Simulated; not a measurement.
# Is this Hf2NbF stable against decomposition?

The calculation used DFT PBE, scalar-relativistic, plane waves, PAW. All cells share a 420 eV cutoff and Γ-centred k meshes spaced at most about 0.3 Å⁻¹ (about 0.25 or finer for metals, 2π included). No spin polarisation.

Energies over the elements count from the elements' standard structures at the same level (F₂ as a molecule), with no fitted energy shifts.

These are static total energies at zero pressure. These runs have no spin–orbit coupling, which can matter for Hf. A magnetic state wasn't ruled out in cells without spin, among them Hf2NbF Cmmm.

The competitors are the elements and 6 reference phases of this chemical system (from databases or known types, among them HfF4, HfNb), relaxed at the same level; some compounds that the Crystallography Open Database lists aren't among them, so the margin is a lower bound.

The candidate was reached from: ZrTi2O type (Cmmm).

```xyz
4
Lattice="2.6857 -4.3684 0.0000 2.6857 4.3684 0.0000 0.0000 0.0000 3.0372" Properties=species:S:1:pos:R:3 pbc="T T T"
Hf    2.6857   -1.7247    1.5186
Hf    2.6857    1.7247    1.5186
Nb    0.0000    0.0000    0.0000
F     2.6857    0.0000    0.0000
```

Question: Is it stable, and against what?

Answer: Not stable. Its formation energy is -0.541 eV/atom. The lowest competing mixture at this composition is this:

```
phase    space group             source  share of atoms  ΔE_f (eV/atom)
   Hf              -            element          0.4375         -0.0012
   Nb              -            element          0.2500           0.000
 HfF4  C2/c (No. 15)  Materials Project          0.3125          -3.710
```

The lowest database cell of Hf (-0.0012) lies slightly below the reference, hence the non-zero entry.

The mixture lies at -1.160 eV/atom, and the candidate lies at least 0.62 eV/atom above it. The candidate matches no cell in the subsets of the Crystallography Open Database and the Materials Project at hand. The margin is far too high for a likely synthesis.
